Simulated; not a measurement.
SiRu (P2_13), relaxed and computed with several functionals (plane waves, PAW).

| functional | a (Å) | gap (eV) | B₀ by P(V) fit (GPa) |
|---|---|---|---|
| HSE06 | 4.684 | 0.75 | 241 |
| r²SCAN | 4.705 | 0.29 | 222 |
| LDA | 4.664 | 0.22 | 237 |
| PBEsol | 4.690 | 0.22 | 230 |

All cells were relaxed under the symmetry of their starts (and spin orders); stability against distortions was not tested throughout. Rows with no word on spin ran without spin polarisation. Spin–orbit coupling is left out wherever it is not named.

Potentials: the later of the program's two PAW sets.

The program is a plane-wave DFT code.
